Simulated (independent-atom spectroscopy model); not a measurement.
## X-ray reflectivity of BaTiO₃ / IrO₂ / In₂O₃ / Si

Model calculation of the specular X-ray reflectivity by Parratt recursion with Névot-Croce roughness and Henke factors; no beam divergence or background; θ is the grazing angle of incidence, not 2θ. Photon energy 17479.3 eV; layers from the top.

```csv
layer,density (g/cm³),thickness (nm),roughness of its top (nm)
BaTiO₃,5.72,3.05,0.25
IrO₂,10.66,12.5,0.25
In₂O₃,7.07,10.8,0.57
Si,2.33,substrate,0.39
```

```
θ (°)  log₁₀ R
 0.07    -0.02
 0.09    -0.02
 0.11    -0.03
 0.13    -0.04
 0.15    -0.07
 0.17    -0.11
 0.19    -0.27
 0.21    -0.55
 0.23    -1.13
 0.25    -2.26
 0.27    -1.53
 0.29    -1.92
 0.31    -2.97
 0.33    -2.79
 0.35    -3.28
 0.37    -2.94
 0.39    -2.73
 0.41    -3.16
 0.43    -3.22
 0.45    -2.88
 0.47    -3.11
 0.49    -3.52
 0.51    -3.04
 0.53    -3.01
 0.55    -3.67
 0.57    -3.54
 0.59    -2.96
 0.61    -2.95
 0.63    -3.34
 0.65    -3.58
 0.67    -3.31
 0.69    -3.41
 0.71    -3.83
 0.73    -3.60
 0.75    -3.35
 0.77    -3.49
 0.79    -4.06
 0.81    -4.20
 0.83    -3.87
 0.85    -4.02
 0.87    -4.56
 0.89    -4.36
 0.91    -4.18
 0.93    -4.49
 0.95    -6.09
 0.97    -5.06
 0.99    -4.83
 1.01    -5.44
 1.03    -5.97
 1.05    -5.26
 1.07    -5.75
 1.09    -5.75
 1.11    -4.89
 1.13    -4.79
 1.15    -5.21
 1.17    -5.36
 1.19    -4.84
 1.21    -4.77
 1.23    -5.02
 1.25    -5.02
```

The reflectivity stays below one half from 0.21° on. Away from its ends the grid shows 14 minima deeper than 0.02 in log₁₀ R, and log₁₀ R is -5.0 at 1.25°. Above the critical angle this step would barely resolve the fastest fringes.
